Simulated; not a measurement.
```yaml
crystal:
  lattice:
    - [2.3459967004, 1.3544618265, 8.5168632498]
    - [-2.3459967004, 1.3544618265, 8.5168632498]
    - [0.0, -2.7089236531, 8.5168632498]
  atoms:
    - { symbol: Li, position: [0.5, 0.5, 0.5] }
    - { symbol: Cm, position: [0.0, 0.0, 0.0], spin: 7.0 }
    - { symbol: Te, position: [0.2667, 0.2667, 0.2667] }
    - { symbol: Te, position: [0.7333, 0.7333, 0.7333] }
basis:
  ecutwfc: 420
  ecutrho_ratio: 4
kpoints:
  mp_grid: { grid: [6, 6, 6] }
hamiltonian:
  xc: pbe
scf:
  occupations: { method: gaussian, width: 0.05 }
output:
  forces: true
  stress: true
  eigenvalues: true
  populations: true
magnetization:
  spin_polarized: true
```

Q: What does this input ask for?

A: It asks for a single-point calculation of LiCmTe2 with PBE (scalar-relativistic), a cutoff of 420 eV (density cutoff 4 times that), a Γ-centred 6×6×6 mesh and Gaussian smearing of 0.05 eV, with collinear spin, starting moments 0.00, 7.00, 0.00, 0.00 μB on the atoms in order. Forces, stress and eigenvalues are wanted, and also Löwdin populations.

Q: How large is the problem?

A: 53 valence electrons, 3161 plane waves at Γ, 12 symmetry operations and 32 irreducible k-points; it took 10 SCF iterations in all.

Launched as:
```sh
dft run input.yaml --threads 2 --pin off --max-ram 3072MiB --backend cpu --events-out ev --progress --plain --runs-dir out
```

Q: About how long does the run take on 2 threads of Arm Neoverse V2 (shared host), and how much memory does it need?

A: About 13 s, with a peak of 0.61 GiB.

This is a trial structure made by placing the elements on a prototype's sites, so it needn't be the stable form.
